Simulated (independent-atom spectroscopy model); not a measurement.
# X-ray reflectivity of PbS / AlAs / WO₃ / GaP / GaAs

Model calculation of the specular X-ray reflectivity by Parratt recursion with Névot-Croce roughness and Henke factors; no beam divergence or background; θ is the grazing angle of incidence, not 2θ. Photon energy 8047.8 eV; layers from the top.

```tsv
layer	density (g/cm³)	thickness (nm)	roughness of its top (nm)
PbS	6.46	9.46	0.53
AlAs	3.53	17.1	0.68
WO₃	6.86	23.9	0.32
GaP	3.93	7.23	0.6
GaAs	5.32	substrate	0.99
```

(θ (°), log₁₀ R): (0.070, -0.02), (0.090, -0.03), (0.110, -0.03), (0.130, -0.04), (0.150, -0.05), (0.170, -0.05), (0.190, -0.06), (0.210, -0.08), (0.230, -0.09), (0.250, -0.12), (0.270, -0.17), (0.290, -0.66), (0.310, -0.19), (0.330, -0.23), (0.350, -0.50), (0.370, -1.10), (0.390, -0.93), (0.410, -1.05), (0.430, -0.79), (0.450, -0.95), (0.470, -1.53), (0.490, -1.80), (0.510, -2.05), (0.530, -2.94), (0.550, -1.98), (0.570, -1.81), (0.590, -2.09), (0.610, -2.72), (0.630, -2.93), (0.650, -2.71), (0.670, -2.54), (0.690, -2.28), (0.710, -2.07), (0.730, -2.04), (0.750, -2.24), (0.770, -2.73), (0.790, -2.91), (0.810, -2.69), (0.830, -2.82), (0.850, -2.92)

The reflectivity stays below one half from 0.35° on. Away from its ends the grid shows 6 minima deeper than 0.02 in log₁₀ R, and log₁₀ R is -2.9 at 0.85°. Above the critical angle this step would barely resolve the fastest fringes.
